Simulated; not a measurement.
MoPd (CsCl type) was relaxed and computed twice (plane waves, PAW), once with PBEsol and once with r²SCAN.

```json
[
 {"": "cell", "run 1": "a = 3.120 Å, b = 3.120 Å, c = 3.120 Å, α = 90.00°, β = 90.00°, γ = 90.00°", "run 2": "a = 3.140 Å, b = 3.140 Å, c = 3.140 Å, α = 90.00°, β = 90.00°, γ = 90.00°"},
 {"": "ΔH_f (eV/atom)", "run 1": "0.46", "run 2": "0.54"},
 {"": "B₀ by P(V) fit (GPa)", "run 1": "239", "run 2": "229"}
]
```

**Question.** Which run used which functional?

**Answer.** Run 1 is PBEsol, run 2 is r²SCAN.

Typed or built starts, not in the databases checked: MoPd, CsCl type. Unstable at this level: MoPd, CsCl type with PBEsol; MoPd, CsCl type with r²SCAN. All cells were relaxed under the symmetry of their starts (and spin orders); stability against distortions was not tested throughout. Rows with no word on spin ran without spin polarisation. Scalar-relativistic: spin–orbit coupling is off unless named, which matters more the heavier the elements.

Potentials: the earlier of the program's two PAW sets. The files were generated under PBE; for other functionals the program regenerates the frozen cores, and for LDA and PBEsol the local potential too.

The program is a plane-wave DFT code.

Formation energies count from the lowest solids of the elements computed at the same level, not from gases.
